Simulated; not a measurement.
NiGe₂ in space group P6/mmm (No. 191; Ni on 1a, Ge on 2d) at seven volumes, DFT-PBE with PAW potentials, shape and atoms relaxed at each. One row is withheld.

```tsv
V (Å³/atom)	P (GPa)
14.242	?
14.711	6.64
15.181	2.99
15.650	-0.07
16.120	-2.64
16.589	-4.78
17.059	-6.60
```

Task: Fit the shown pressures and predict the withheld one.

Result: P = (3/2)B₀(x^(7/2) − x^(5/2))[1 + (3/4)(B′ − 4)(x − 1)] with x = (V₀/V)^(2/3). Least squares on the six rows gives V₀ = 15.639 Å³/atom, B₀ = 93.6 GPa, B′ = 4.84. At V = 14.242, x = 1.0644 and P = 10.99 GPa. The run itself gave 10.98 GPa.

The cell is a constructed one: a structure type filled with these elements; neither database checked (COD, Materials Project) lists it. Whether it is the stable phase at ambient conditions was not checked. Symmetry was held in the PBE relaxation; its stability against distortions is not shown here. The runs began spin-polarised, and Ni kept a small moment at some volumes: 0.08 μB at 15.650 Å³/atom, 0.12 μB at 16.589 and 0.16 μB at 17.059. The cell computed holds one magnetic atom, so no antiferromagnetic order was within reach.

Potentials: the later of the program's two PAW sets.
